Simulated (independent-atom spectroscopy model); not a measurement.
X-ray reflectivity of La / Al₂O₃

Model calculation of the specular X-ray reflectivity by Parratt recursion with Névot-Croce roughness and Henke factors; no beam divergence or background; θ is the grazing angle of incidence, not 2θ. Photon energy 8047.8 eV; layers from the top.

| layer | density (g/cm³) | thickness (nm) | roughness of its top (nm) |
| --- | --- | --- | --- |
| La | 5.47 | 6.69 | 0.84 |
| Al₂O₃ | 3.95 | substrate | 0.96 |

(θ (°), log₁₀ R): (0.100, -0.05), (0.150, -0.08), (0.200, -0.13), (0.250, -0.20), (0.300, -0.73), (0.350, -1.12), (0.400, -1.37), (0.450, -1.61), (0.500, -1.84), (0.550, -2.09), (0.600, -2.35), (0.650, -2.62), (0.700, -2.89), (0.750, -3.14), (0.800, -3.34), (0.850, -3.48), (0.900, -3.58), (0.950, -3.66), (1.000, -3.75), (1.050, -3.86), (1.100, -3.99), (1.150, -4.15), (1.200, -4.33), (1.250, -4.52), (1.300, -4.73), (1.350, -4.93), (1.400, -5.12), (1.450, -5.28), (1.500, -5.40), (1.550, -5.51), (1.600, -5.62), (1.650, -5.73), (1.700, -5.86), (1.750, -6.01), (1.800, -6.18), (1.850, -6.36), (1.900, -6.55), (1.950, -6.76), (2.000, -6.96), (2.050, -7.14), (2.100, -7.32), (2.150, -7.47), (2.200, -7.62), (2.250, -7.77), (2.300, -7.93), (2.350, -8.10), (2.400, -8.27), (2.450, -8.46), (2.500, -8.67), (2.550, -8.87)

The reflectivity stays below one half from 0.3° on. Away from its ends the grid shows no minima deeper than 0.02 in log₁₀ R, and log₁₀ R is -8.9 at 2.55°.
